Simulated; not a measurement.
AgF$_{2}$ in space group Pbca (No. 61; Ag on 4a, F on 8c) at seven volumes, PBEsol in a plane-wave PAW code, shape and atoms relaxed at each. One row is withheld.

| V (Å³/atom) | P (GPa) |
|---|---|
| 12.782 | ? |
| 13.204 | 3.35 |
| 13.625 | 1.43 |
| 14.047 | 0.01 |
| 14.468 | -0.96 |
| 14.889 | -1.59 |
| 15.311 | -1.96 |

Q: Fit the shown pressures and predict the withheld one.

A: Third-order Birch–Murnaghan: P = (3/2)B₀(x^(7/2) − x^(5/2))[1 + (3/4)(B′ − 4)(x − 1)] with x = (V₀/V)^(2/3). Least squares on the six rows gives V₀ = 14.053 Å³/atom, B₀ = 38.74 GPa, B′ = 11.17. At V = 12.782, x = 1.0652 and P = 6.00 GPa. The run itself gave 5.81 GPa.

The first step of the workflow began from a Materials Project structure, measured or hypothetical; the Crystallography Open Database files this formula in space group No. 61, but the cells were not matched. Its standing as an ambient phase is unchecked. The cell was relaxed with PBEsol under the symmetry of its start, as lowered by the spin order; whether a distortion lowers the energy is not shown. Magnetic state: antiferromagnetic, not a proven ground state; a run set up as ferromagnetic also ended antiferromagnetic. No Hubbard U is applied. A crystal of weakly bound layers computed without a dispersion correction: the cell and the soft elastic constants depend strongly on that.

Potentials: the earlier of the program's two PAW sets. The files were generated under PBE; for other functionals the program regenerates the frozen cores, and for LDA and PBEsol the local potential too.
